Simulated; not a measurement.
This input for RaTe in the CrB-type structure was spoiled on purpose:

```yaml
crystal:
  lattice:
    - [2.3320487146, -6.8157828975, 0.0]
    - [2.3320487146, 6.8157828975, 0.0]
    - [0.0, 0.0, 5.594495967]
  atoms:
    - { symbol: Ra, position: [0.880159656, 0.119840344, 0.25] }
    - { symbol: Ra, position: [0.119840344, 0.880159656, 0.75] }
    - { symbol: Te, position: [0.6184389352, 0.3815610648, 0.25] }
    - { symbol: Te, position: [0.3815610648, 0.6184389352, 0.75] }
basis:
  ecutwfc: 600
  ecutrho_ratio: 5
kpoints:
  mp_grid: { grid: [6, 6, 4] }
  KSPACING: 400
hamiltonian:
  xc: pbe
scf:
  occupations: { method: gaussian, width: 0.05 }
  max_iter: 75
output:
  forces: true
  stress: true
```

Launched as:
```sh
dft run input.yaml --threads 2 --pin off --max-ram 3072MiB --backend cpu --events-out ev --progress --plain --runs-dir out
```

Question: What is wrong with it?

Answer: A keyword of another program. Against the sound input: kpoints.KSPACING: 400 (the cap on iterations is only a precaution).

What the program printed:

```
Error: YAML parse error: error: line 16 column 3: unknown field `KSPACING`, expected one of mp_grid, list, band_path, initial_grid, further_shifts
  --> <input>:16:3
   |
```

The input was refused before any iteration. Cost: 0.02 s on 2 threads of Intel(R) Xeon(R) 6975P-C (Granite Rapids), with other jobs on the host, peak memory 0.1 GiB. The run before the change (PBE, 600 eV, 6×6×4 mesh) gave:

```tsv
run	P (GPa)	gap on the mesh (eV)	cell moment (μB)	largest force component (eV/Å)
sound	0.0	1.68	–	0.004
```

This is a trial structure: the heavier alkaline earths' oxides and chalcogenides take the rock-salt structure.

Of that run: Kohn–Sham gaps of semilocal functionals lie under measured ones, often by a third or more.
